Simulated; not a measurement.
# SrAc₃

Method: PBEsol, scalar-relativistic; no spin polarisation; PAW, 600 eV, 8×8×8 k-mesh, Gaussian smearing of 0.05 eV; PAW files: the program's generated set soft_2.

```
Ac Sr
1.0
    -2.81473    2.81473    5.57750
     2.81473   -2.81473    5.57750
     2.81473    2.81473   -5.57750
Ac Sr
3 1
Direct
  0.50000 0.50000 0.00000
  0.75000 0.25000 0.50000
  0.25000 0.75000 0.50000
  0.00000 0.00000 0.00000
```

The chain of runs began from a structure of the Materials Project database, expanded in volume; all values here are this work's own. Such entries can be computed or ordered models and not known phases.

At this volume the pressure is -0.38 GPa; it isn't quite the equilibrium of this level of theory.

Path: Γ–X–P–N–Γ–M–S | S0–Γ | X–R | G–M, with Γ = (0.000, 0.000, 0.000), X = (0.000, 0.000, 0.500), P = (0.250, 0.250, 0.250), N = (0.000, 0.500, 0.000), M = (0.500, 0.500, -0.500), S = (0.314, 0.686, -0.314), S0 = (-0.314, 0.314, 0.314), R = (-0.127, 0.127, 0.500), G = (0.500, 0.500, -0.127) in reciprocal vectors of the calculation's cell.

Q: Is it a metal or an insulator, and if it has a gap, where are the band edges on this path?

A: A metal: bands cross the Fermi level.

Levels between -3 and 5 eV from the Fermi level at the path's named points:
| point | below E_F (eV) | above E_F (eV) |
| --- | --- | --- |
| Γ | -1.79 -1.00 -0.89 -0.25 | 0.26 0.26 0.84 0.84 1.79 1.94 1.96 1.99 1.99 2.84 3.09 3.88 3.88 4.25 4.27 4.27 4.29 4.29 4.39 4.42 4.90 |
| X | -2.00 -1.90 -1.24 -0.76 | 0.19 0.24 0.66 0.73 1.44 1.47 1.50 1.67 1.87 1.98 2.33 2.73 3.11 3.17 3.31 3.39 4.03 4.12 4.16 4.80 4.83 4.91 4.92 |
| P | -1.65 -1.62 -1.62 -1.49 | 0.58 0.58 0.77 1.19 1.28 1.38 1.38 1.62 1.67 1.89 1.89 2.25 3.71 3.71 3.72 3.90 4.04 4.05 4.05 4.09 4.34 4.57 4.89 4.89 |
| N | -2.08 -1.66 -0.55 -0.37 -0.21 0.00 | 0.20 0.36 0.43 0.89 0.90 1.18 2.51 2.70 2.70 2.71 3.00 3.06 3.77 3.85 4.22 4.36 4.52 4.52 4.85 4.89 4.96 |
| M | -2.41 -2.05 -1.88 -1.66 -0.97 -0.97 -0.32 | 0.23 1.37 1.61 2.34 2.34 2.99 2.99 3.04 3.04 3.91 4.15 4.15 4.18 4.43 4.74 4.74 4.78 |
| S and S0 | -1.81 -1.54 -1.41 -0.91 -0.49 | 0.00 0.16 0.35 0.84 0.88 1.38 1.48 2.19 2.28 2.84 2.95 3.04 3.34 3.35 4.12 4.31 4.69 4.70 4.74 4.92 4.96 |
| R and G | -1.90 -1.89 -1.09 -0.74 | 0.01 0.25 0.28 0.37 1.20 1.27 1.59 1.74 1.77 1.80 2.80 2.84 3.27 3.40 3.49 3.63 3.94 4.11 4.17 4.59 4.79 4.90 5.00 |

With 73 valence electrons in the calculation's cell and no magnetic order, the bands, two electrons each, can't all be full or empty: band theory demands a metal.

For elements this heavy, spin–orbit coupling would shift levels and gaps; it isn't included here.

Timing: the PBEsol single point behind this (4 atoms in its input) took 2 min of wall time on 4 threads (processor not recorded). The program was a development build.
